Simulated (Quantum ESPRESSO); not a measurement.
AlBO3, space group R-3c (No. 167):

```
AlBO3
1.0
    2.23190     1.28859     4.58167
   -2.23190     1.28859     4.58167
    0.00000    -2.57718     4.58167
Al B O
2 2 6
Direct
  0.00000   0.00000   0.00000
  0.50000   0.50000   0.50000
  0.25000   0.25000   0.25000
  0.75000   0.75000   0.75000
  0.94084   0.55916   0.25000
  0.25000   0.94084   0.55916
  0.55916   0.25000   0.94084
  0.05916   0.44084   0.75000
  0.75000   0.05916   0.44084
  0.44084   0.75000   0.05916
```
The cell was made here from an entry of the Crystallography Open Database (unchecked): atoms relaxed with PBE in the measured cell (PBE without dispersion, pw.x of a modified build of Quantum ESPRESSO, symmetry kept).  Stability against distortions was not tested.

```json
[
 {"site": "Al", "Wyckoff letter": "b", "site symmetry": "-3"},
 {"site": "B", "Wyckoff letter": "a", "site symmetry": "32"},
 {"site": "O", "Wyckoff letter": "e", "site symmetry": "2"}
]
```

Cores are frozen. Against all-electron runs on small test molecules, this scheme's |Vzz| missed by −7 % on Al, +19 % on B, −2 to +6 % on O.

Task: Where does symmetry force the field gradient to vanish or to be axial, and what does a PBE PAW density (pw.x of Quantum ESPRESSO, JTH datasets) with the all-electron reconstruction of Petrilli and co-workers give?

Result: 
| site | by symmetry | Vzz (a.u.) | η_Q |
|---|---|---|---|
| Al | axial, η = 0 (an axis of order 3 or more) | -0.045 | 0.00 |
| B | axial, η = 0 (an axis of order 3 or more) | 0.362 | 0.00 |
| O | η is free | -0.832 | 0.42 |
